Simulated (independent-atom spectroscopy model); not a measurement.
**Ion backscattering of YbSnPd**

Material: YbSnPd, density 10.013 g/cm³ (from a DFT-relaxed cell). Simulated ion backscattering from a thin film (Rutherford cross sections with L'Ecuyer screening, mean atomic weights, no energy loss or resonances); ideal resolution, and atoms about as light as the ion give no peak.

Input settings:

```yaml
task: "rbs"
elements: ["Yb", "Sn", "Pd"]
counts: [1, 1, 1]
density: 10.013   # g/cm^3
ion: "Li"
ion_energy: 3.0   # MeV
scattering_angle: 160   # deg
```

Conditions: 3 MeV ⁷Li ions, scattering angle 160°.

| energy (keV) | assignment | relative intensity | kinematic factor | cross section (b/sr) |
| --- | --- | --- | --- | --- |
| 2322 | Pd | 43.2 | 0.7740 | 2.87 |
| 2385 | Sn | 51.1 | 0.7949 | 3.39 |
| 2563 | Yb | 100.0 | 0.8544 | 6.63 |

**Question.** How do the shares of the listed intensity compare with the atomic fractions?

**Answer.** Yb: 51.5 % of the intensity, 33.3 % of the atoms; Sn: 26.3 % of the intensity, 33.3 % of the atoms; Pd: 22.2 % of the intensity, 33.3 % of the atoms. The Rutherford cross section grows roughly as Z².
